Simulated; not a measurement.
# Response of ThSb to small distortions

```
CELL_PARAMETERS angstrom
0.00000 3.18918 3.18918
3.18918 0.00000 3.18918
3.18918 3.18918 0.00000
ATOMIC_POSITIONS crystal
Th 0.50000 0.50000 0.50000
Sb 0.00000 0.00000 0.00000
```

Atom numbers follow the list: Th1, Sb2.

Structure from Materials Project entry mp-1751 (possibly hypothetical), not relaxed further.

Spin–orbit coupling is left out, though it moves levels of the heavy atoms by tenths of an eV or more.

Method: DFT, LDA, all-electron LAPW, scalar-relativistic.

The runs use a Γ-centred 10×10×10 k mesh, Fermi–Dirac smearing of 0.03 eV, basis error target 1 meV/atom, no spin polarisation.

The unchanged cell is at -4.55 GPa.

In a metal, stresses and small energies carry noise from the k mesh.

x, y and z are the Cartesian axes of the cell as listed; fractional coordinates follow a strain, and an engineering shear is twice the off-diagonal strain component.

Question: With this change (z strained by +1.5 % at fixed volume), what becomes of the energy and stress?

Answer: Energy change +5 meV/atom; stress change (xx, yy, zz, yz, xz, xy) 1.28, 1.28, -2.23, 0.00, 0.00, 0.00 GPa, compression positive.

Question: With this change (z strained by -1.5 % at fixed volume), what becomes of the energy and stress?

Answer: Energy change +6 meV/atom; stress change (xx, yy, zz, yz, xz, xy) -1.22, -1.22, 2.78, 0.00, 0.00, 0.00 GPa, compression positive.

With atom 1 (Th) moved by (0.0500, 0.0000, 0.0000) Å: energy change +4 meV/atom; stress change (xx, yy, zz, yz, xz, xy) 0.20, -0.01, -0.01, 0.00, 0.00, 0.00 GPa, compression positive; change of the force on Th1 (-0.324, 0.000, 0.000) eV/Å.

Question: What force constant does this one finite step give for Th1 along its displacement (all its periodic images move with it)?

Answer: k = −ΔF·u/|u|² = 6.48 eV/Å², so the force pulls the atom back.

Time and hardware: 4 timed runs behind this (inputs of 2 atoms) took 11 to 55 s of wall time each, on one thread (processor not recorded). The program was a development build.
